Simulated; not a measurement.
ZnGeO3 in space group R-3 (No. 148; Zn on 6c, Ge on 6c, O on 18f) under volume change, r²SCAN (plane waves, PAW), shape and atoms relaxed at each volume.

| V (Å³/atom) | E − E(relaxed) (meV/atom) | P (GPa) | gap on the k-mesh (eV) |
|---|---|---|---|
| 8.975 | 57.7 | 22.82 | 3.99 |
| 9.271 | 24.1 | 13.87 | 3.72 |
| 9.566 | 5.6 | 6.32 | 3.46 |
| 9.862 | 0.0 | 0.00 | 3.21 |
| 10.158 | 4.9 | -5.17 | 2.98 |
| 10.454 | 18.4 | -9.16 | 2.77 |
| 10.750 | 37.8 | -11.59 | 2.61 |

Problem. What does a third-order Birch–Murnaghan fit to the pressures at all seven volumes give for V₀, B₀ and B′?

Solution. V₀ = 9.86 Å³/atom, B₀ = 182 GPa, B′ = 6.3.

Problem. How does the gap respond to pressure, on average over the seven volumes (a straight line of gap against ln V, with the fitted B₀)?

Solution. dE_g/d ln V ≈ -7.7 eV, so dE_g/dP = −(dE_g/d ln V)/B₀ ≈ 42 meV/GPa (for the gap sampled on this mesh).

The workflow started from a Materials Project entry (that database holds measured and hypothetical structures alike); the Crystallography Open Database copy checked does not list it. Whether it is the stable phase at ambient conditions was not checked. The cell was relaxed with r²SCAN under the symmetry of its start; whether a distortion lowers the energy is not shown. Scalar-relativistic: spin–orbit coupling is off unless named, which matters more the heavier the elements.

Potentials: the later of the program's two PAW sets.
